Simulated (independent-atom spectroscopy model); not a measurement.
# YAl₈Cu₄: X-ray fluorescence

Material: YAl₈Cu₄, density 4.773 g/cm³ (from a DFT-relaxed cell). Calculated with the Sherman equation for a thick sample under monochromatic light: primary fluorescence only, ideal detector. Only a fixed set of main lines is modelled (Kα, Kβ; from Sc Lℓ, Lη, Lα, Lβ1-4,6,15, Lγ1-3; from Gd Mα and Mβ, which are rough), and Siegbahn partners within 80 eV are merged at their weighted mean. Lines under 1 keV or 0.3 % are left out.

Input settings:

```yaml
task: "xrf"
elements: ["Y", "Al", "Cu"]
counts: [1, 8, 4]
density: 4.773   # g/cm^3
photon_energy: 17.479   # keV
incidence_angle: 45   # deg
take_off_angle: 45   # deg
```

Conditions: 17.479 keV photons, incidence 45°, take-off 45° from the surface.

```csv
energy (keV),assignment,relative intensity,depth (μm)
8.041,"Cu Kα1,2",77.7,15
8.905,"Cu Kβ1,3",12.3,17
14.933,"Y Kα1,2",100.0,18
16.734,"Y Kβ1,3",18.7,21
17.013,Y Kβ2,2.6,22
```

The depth is the 1/e sampling depth of each line in this geometry.

No peak is listed for Al: its lines are not excited, lie outside the range or fall under the cut.
